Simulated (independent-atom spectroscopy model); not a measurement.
# Simulated characterisation of Nb₃Pb

Density 10.724 g/cm³ (from a cell in the Crystallography Open Database); formula mass 486 g/mol; mass fractions Nb 57.4 %, Pb 42.6 %.

**Photoelectron survey.** Peak areas are calculated for a homogeneous solid (computed cross sections, dipole angular factors, TPP-2M paths, tabulated binding energies of the elements, no chemical shifts). The TPP-2M gap parameter is set to 0, which shortens the paths if the solid is an insulator. At this photon energy non-dipole terms are ignored and TPP-2M is extrapolated. Listed are full shells bound by more than 14 eV, with kinetic energy above 150 eV and area above 1 % of the strongest (a doublet is listed only if both partners pass the cuts on binding and kinetic energy, and then whole if its stronger partner passes 1 %); Auger lines and the 2s levels of N, O and F are left out, and shallow levels are bands in real solids.

Conditions: photon energy 9251.7 eV, 90° between source and analyser.

| binding energy (eV) | assignment | relative intensity |
| --- | --- | --- |
| 18.1 | Pb 5d5/2 | 1.9 |
| 20.7 | Pb 5d3/2 | 1.5 |
| 30.8 | Nb 4p3/2 | 2.4 |
| 32.6 | Nb 4p1/2 | 1.4 |
| 56.4 | Nb 4s | 3.9 |
| 83.3 | Pb 5p3/2 | 4.7 |
| 106.4 | Pb 5p1/2 | 2.8 |
| 136.9 | Pb 4f7/2 | 1.6 |
| 141.7 | Pb 4f5/2 | 1.3 |
| 147.0 | Pb 5s | 2.9 |
| 202.3 | Nb 3d5/2 | 1.9 |
| 205.0 | Nb 3d3/2 | 1.4 |
| 360.6 | Nb 3p3/2 | 17.1 |
| 376.1 | Nb 3p1/2 | 9.7 |
| 412.2 | Pb 4d5/2 | 15.0 |
| 434.3 | Pb 4d3/2 | 11.9 |
| 466.6 | Nb 3s | 22.5 |
| 643.5 | Pb 4p3/2 | 24.0 |
| 761.9 | Pb 4p1/2 | 13.7 |
| 891.8 | Pb 4s | 12.0 |
| 2371.0 | Nb 2p3/2 | 92.6 |
| 2465.0 | Nb 2p1/2 | 51.9 |
| 2484.0 | Pb 3d5/2 | 58.9 |
| 2586.0 | Pb 3d3/2 | 45.7 |
| 2698.0 | Nb 2s | 100.0 |
| 3066.0 | Pb 3p3/2 | 76.3 |
| 3554.0 | Pb 3p1/2 | 39.5 |
| 3851.0 | Pb 3s | 29.7 |

**Electron mean free paths.** Computed with TPP-2M (inelastic) and free-atom Dirac partial waves (elastic, transport); the effective attenuation length for overlayers is L = λ(1 − 0.738 ω) with albedo ω = λ/(λ + λ_tr). The TPP-2M gap parameter is set to 0, which shortens the paths if the solid is an insulator. Both formulas are extrapolated above 2 keV.

TPP-2M valence count per formula unit: 19; free-electron plasmon energy 18.6 eV.

| energy (eV) | inelastic λ (nm) | elastic (nm) | transport (nm) | albedo | attenuation length (nm) |
| --- | --- | --- | --- | --- | --- |
| 200 | 0.663 | 0.278 | 1.10 | 0.376 | 0.479 |
| 300 | 0.828 | 0.356 | 1.36 | 0.378 | 0.597 |
| 500 | 1.15 | 0.477 | 1.91 | 0.375 | 0.828 |
| 1000 | 1.88 | 0.685 | 3.58 | 0.344 | 1.40 |
| 1200 | 2.15 | 0.754 | 4.38 | 0.329 | 1.63 |
| 3000 | 4.40 | 1.24 | 13.3 | 0.248 | 3.59 |
| 3160 | 4.58 | 1.28 | 14.3 | 0.242 | 3.76 |
| 3750 | 5.26 | 1.42 | 18.1 | 0.225 | 4.39 |

**X-ray optical constants.** Calculated from Henke scattering factors for independent atoms, n = 1 − δ + iβ; rough below about 100 eV and near edges. The attenuation length counts photoabsorption alone, and no critical angle is given where β exceeds 0.3 δ.

```csv
hν (eV),δ,β,attenuation length (μm),critical angle (°)
91.84,6.825e-02,2.327e-02,0.0462,–
156,1.907e-02,3.899e-03,0.162,11.2
183.3,1.153e-02,2.798e-03,0.192,8.70
209,6.224e-03,2.794e-03,0.169,–
269,2.698e-03,7.393e-03,0.0496,–
277,2.888e-03,7.539e-03,0.0472,–
6930.3,3.850e-05,4.002e-06,3.56,0.503
8047.8,2.844e-05,2.321e-06,5.28,0.432
11100,1.469e-05,7.136e-07,12.5,0.311
17479.3,5.864e-06,3.607e-07,15.6,0.196
```

The total electron density is 2.72 per Å³.

**X-ray fluorescence.** Calculated with the Sherman equation for a thick sample under monochromatic light: primary fluorescence only, ideal detector. Only a fixed set of main lines is modelled (Kα, Kβ; from Sc Lℓ, Lη, Lα, Lβ1-4,6,15, Lγ1-3; from Gd Mα and Mβ, which are rough), and Siegbahn partners within 80 eV are merged at their weighted mean. Lines under 1 keV or 0.3 % are left out.

Conditions: 59.54 keV photons, incidence 60°, take-off 40° from the surface.

| energy (keV) | assignment | relative intensity | depth (μm) |
| --- | --- | --- | --- |
| 2.166 | Nb Lα1,2 | 0.51 | 0.68 |
| 2.347 | Pb Mα1,2 | 0.49 | 0.82 |
| 9.184 | Pb Lℓ | 0.93 | 4.6 |
| 10.450 | Pb Lα2 | 2.5 | 6.4 |
| 10.551 | Pb Lα1 | 22.4 | 6.5 |
| 11.349 | Pb Lη | 0.45 | 7.8 |
| 12.142 | Pb Lβ6 | 0.46 | 9.3 |
| 12.307 | Pb Lβ4 | 3.9 | 9.6 |
| 12.614 | Pb Lβ1 | 21.3 | 10 |
| 12.620 | Pb Lβ2,15 | 7.5 | 10 |
| 12.794 | Pb Lβ3 | 4.7 | 11 |
| 14.765 | Pb Lγ1 | 3.7 | 8.7 |
| 15.097 | Pb Lγ2 | 0.97 | 9.2 |
| 15.216 | Pb Lγ3 | 0.93 | 7.4 |
| 16.521 | Nb Kα2 | 51.6 | 8.0 |
| 16.615 | Nb Kα1 | 100.0 | 8.1 |
| 18.617 | Nb Kβ1,3 | 33.3 | 11 |
| 18.952 | Nb Kβ2 | 5.1 | 11 |

The depth is the 1/e sampling depth of each line in this geometry.
